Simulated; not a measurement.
GaIr₃N:
```
GaIr3N
1.0
    4.04628     0.00000     0.00000
    0.00000     4.04628     0.00000
    0.00000     0.00000     4.04628
Ga Ir N
1 3 1
Direct
  0.00000   0.00000   0.00000
  0.00000   0.50000   0.50000
  0.50000   0.00000   0.50000
  0.50000   0.50000   0.00000
  0.50000   0.50000   0.50000
```

Relaxed with PBEsol. Special points in fractions of this cell's reciprocal vectors: Γ (0.000, 0.000, 0.000); X (0.000, 0.500, 0.000); M (0.500, 0.500, 0.000); R (0.500, 0.500, 0.500).

List the band energies nearest the Fermi level at these points for DFT-PBEsol with PAW potentials.

In eV from the Fermi level; about four levels below and three above (degenerate sets whole), none deeper than 8.9 eV; points with the same levels are listed once.

```csv
k,below,above
Γ,-2.06 -2.06 -2.06 -1.98 -1.98,0.36 0.36 0.36
X,-2.10 -1.45 -0.89 -0.89,0.37 1.08 2.17
M,-1.97 -1.24 -0.89 -0.20,0.70 0.70 1.48
R,-2.82 -2.82 -2.82 -1.34 -1.34,0.11 0.11 0.11
```

Space group Pm-3m (anti-perovskite). The start of the workflow was typed in or built on a structure type; neither database checked (COD, Materials Project) lists it. Its standing as an ambient phase is unchecked. The cell was relaxed with PBEsol under the symmetry of its start. At this level the phase is dynamically unstable (imaginary phonons). The workflow began spin-polarised and lost its moments. The volume moved by 17 % from the start of the relaxation. Its formation energy is positive at this level, so the cell may be metastable or incomplete. Spin–orbit coupling is left out wherever it is not named.

Potentials: the earlier of the program's two PAW sets. The files were generated under PBE; for other functionals the program regenerates the frozen cores, and for LDA and PBEsol the local potential too.
